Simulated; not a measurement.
Monolayer Y2CTe2 (M2XT2 MXene (fcc sites)-type, P-3m1 in the vacuum cell, 5 atoms) is relaxed with r²SCAN+D4 (plane waves, PAW). What in-plane lattice and thickness result?

a = 3.644 Å; 7.47 Å between the outermost nuclei.

Electronic character: metallic. Work function: 5.41 eV. Gap with spin–orbit coupling: none.

The layer was typed in or built on a layer type; whether it exists free-standing was not checked. The cell was relaxed with r²SCAN+D4 under the symmetry of its start; its stability against distortions is not shown here. The run is not spin-polarised. Scalar-relativistic: spin–orbit coupling is off unless named, which matters more the heavier the elements.

Potentials: the later of the program's two PAW sets.
